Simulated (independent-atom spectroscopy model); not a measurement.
Simulated ion backscattering from a thin film (Rutherford cross sections with L'Ecuyer screening, mean atomic weights, no energy loss or resonances); ideal resolution, and atoms about as light as the ion give no peak. Conditions: 2 MeV ⁴He ions, scattering angle 170°.

**Question.** Which composition gives this spectrum?

```
energy (keV)  relative intensity
         427                0.55
        1527                57.9
        1819               100.0
```

In this model the signal per atom, relative to the largest, is 0.00410 for the peak at 427, 0.158 for the peak at 1527, 1.00 for the peak at 1819.

A. ErCo₄B₄
B. ErCo₁₂B₆
C. Er₃Co₁₁B₄
D. ErCo₂B₂

**Answer.** C. Assignments: 427 B, 1527 Co, 1819 Er. Intensity over signal per atom gives B 0.55/0.00410 ≈ 130, Co 57.9/0.158 ≈ 370, Er 100.0/1.00 ≈ 100, in the ratio 4 : 11 : 3.
